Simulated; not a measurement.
## Al₄Ni₃Pd and its competing phases

These are results of DFT PBE, scalar-relativistic, plane waves, PAW, not measurements. Settings: cutoff 420 eV, Γ-centred meshes spaced at most about 0.3 Å⁻¹, and about 0.25 Å⁻¹ or finer for metals (2π included), Gaussian smearing. No spin polarisation.

Formation energies are uncorrected and refer to the elements' standard structures at the same level.

All energies are static (0 K, no zero-point motion). A magnetic state wasn't ruled out in cells without spin, among them Al4Ni3Pd P4/mmm.

The competitors are the elements and 17 reference phases of this chemical system (from databases or known types, among them Al21Pd8, Al2Ni3, Al2Pd, Al3Ni, Al3Ni2, Al3Ni5, Al3Pd, Al3Pd2), relaxed at the same level; other known phases may be missing.

The candidate was reached from: Ni/Pd ordered on a cell of AlNi.

```xyz
8
Lattice="4.1440 0.0000 0.0000 0.0000 4.1440 0.0000 0.0000 0.0000 5.9459" Properties=species:S:1:pos:R:3 pbc="T T T"
Al    2.0720    0.0000    4.3952
Al    2.0720    0.0000    1.5507
Al    0.0000    2.0720    4.3952
Al    0.0000    2.0720    1.5507
Ni    0.0000    0.0000    2.9730
Ni    0.0000    0.0000    0.0000
Ni    2.0720    2.0720    2.9730
Pd    2.0720    2.0720    0.0000
```

**Question.** Is it stable, and against what?

**Answer.** Not stable. Its formation energy is -0.683 eV/atom. The lowest competing mixture at this composition is this:

```tsv
phase	space group	source	share of atoms	ΔE_f (eV/atom)
AlNi	P4/mmm (No. 123)	Materials Project	0.7500	-0.653
AlPd	P2_13 (No. 198)	Materials Project	0.2500	-0.901
```

The mixture lies at -0.715 eV/atom, and the candidate lies 32 meV/atom above it. The candidate matches no cell in the subsets of the Crystallography Open Database and the Materials Project at hand. Such a margin is small enough for a metastable phase. Checks: no imaginary mode on a 2×2×1 q mesh.
